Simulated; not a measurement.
# RuRh under pressure

These are results of DFT PBEsol, scalar-relativistic, plane waves, PAW, not measurements. (420 eV cutoff, 18×18×10 k-mesh, Gaussian smearing of 0.10 eV, no spin polarisation)

Reference structure (relaxed):

```xyz
2
Lattice="2.6890 0.0000 0.0000 -1.3445 2.3288 0.0000 0.0000 0.0000 4.2824" Properties=species:S:1:pos:R:3 pbc="T T T"
Ru    0.0000    0.0000    2.1412
Rh    1.3445    0.7763    0.0000
```

Cell and atoms are relaxed at each pressure within the symmetry of the start, at zero temperature, so transitions that lower the symmetry aren't seen. The k-mesh given is that at zero pressure and may differ at others. a, b and c are the lengths of the cell vectors above.

```csv
P (GPa),V (Å³/atom),V/V0,a (Å),b (Å),c (Å)
-2,13.49,1.006,2.695,2.695,4.291
0,13.41,1.000,2.689,2.689,4.282
2,13.33,0.994,2.683,2.683,4.275
5,13.21,0.985,2.675,2.675,4.263
10,13.03,0.972,2.662,2.662,4.245
20,12.70,0.947,2.639,2.639,4.211
40,12.16,0.907,2.600,2.600,4.154
```

What bulk modulus and pressure derivative fit these points?

A third-order Birch–Murnaghan fit gives B0 = 322 GPa and B0' = 4.9.

Which cell vector or vectors give way most up to 40 GPa?

a and b: the changes are a -3.3 %, b -3.3 %, c -3.0 %.

Time and hardware: 7 of the runs behind this (inputs of 2 atoms) needed 42 to 58 s of wall time each (median 44 s), on one thread (processor not recorded). Of these: PBEsol cell relaxation, 58 s. The program was a development build.
